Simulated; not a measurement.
One element of this relaxed crystal is hidden as X:

```
cell (Å)
  -1.490 1.490 3.750
  1.490 -1.490 3.750
  1.490 1.490 -3.750
  X 0.5000 0.5000 0.0000
  S 0.7500 0.2500 0.5000
```

All-electron LAPW under PBE, scalar-relativistic and without spin polarisation, finds it within 0.01 GPa of zero pressure, with a formation energy of -0.69 eV/atom from the elements, no gap. The structure needn't be the ground state.

**Question.** Which element is X?

**Answer.** Li, which makes the crystal LiS. Other candidates weren't computed, and some may come near.

Run times: of two timed runs behind this (inputs of 2 atoms), the shorter took 28 s of wall time and the longer 81 s, on one thread of Arm Neoverse V1. The hosts were shared with other jobs. The program was a development build.
